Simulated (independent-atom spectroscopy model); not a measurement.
LaSi₂: X-ray optical constants

Material: LaSi₂, density 5.142 g/cm³ (from a cell in the Crystallography Open Database). Computed refractive index n = 1 − δ + iβ (Henke tables, independent atoms, no near-edge structure). The attenuation length counts photoabsorption alone, and no critical angle is given where β exceeds 0.3 δ.

```tsv
hν (eV)	δ	β	attenuation length (μm)	critical angle (°)
1253.6	4.409e-04	1.979e-04	0.398	–
3320	7.988e-05	1.173e-05	2.53	0.724
4510.8	4.248e-05	3.872e-06	5.65	0.528
9251.7	1.088e-05	1.059e-06	10.1	0.267
9280	1.081e-05	1.047e-06	10.2	0.266
12398.4	6.085e-06	3.585e-07	22.2	0.200
13300	5.285e-06	2.758e-07	26.9	0.186
17200	3.147e-06	1.050e-07	54.6	0.144
22162.9	1.885e-06	4.033e-08	110	0.111
```

The total electron density is 1.35 per Å³.
